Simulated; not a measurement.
Relaxed Mg$_{3}$Sb$_{2}$ (A-La2O3 type, space group P-3m1):

```
Mg3Sb2
1.0
    4.55062     0.00000     0.00000
   -2.27531     3.94095     0.00000
    0.00000     0.00000     7.18045
Sb Mg
2 3
Cartesian
  0.00000   2.62730   1.60950
  2.27531   1.31365   5.57095
  0.00000   0.00000   0.00000
  0.00000   2.62730   4.54234
  2.27531   1.31365   2.63811
```

Calculation: PBEsol (plane waves to 420 eV, PAW, scalar-relativistic). k mesh 10×10×6 (Γ-centred), Fermi-Dirac smearing 0.05 eV. Mg3Sb2 was relaxed with its symmetry unable to fall. Spin-orbit coupling is left out, though Sb is heavy. The PAW data are the program's earlier set.

One atom of the cell was then moved (with its periodic images), all else fixed, and the forces (eV/Å) came out as:

| atom | Fx | Fy | Fz |
|---|---|---|---|
| Sb1 | 2.326 | 1.652 | -0.591 |
| Sb2 | -0.092 | -0.079 | -0.008 |
| Mg3 | 0.029 | -0.247 | -0.177 |
| Mg4 | -0.077 | -0.097 | -0.022 |
| Mg5 | -2.186 | -1.229 | 0.798 |

Which atom was moved, and by which vector (Å)?

Sb1, by (-0.32, -0.32, 0.00), 0.45 Å in all.

(A displaced cell: forces are minus the slopes of the energy, force constants its curvatures, and phonons follow from these.)
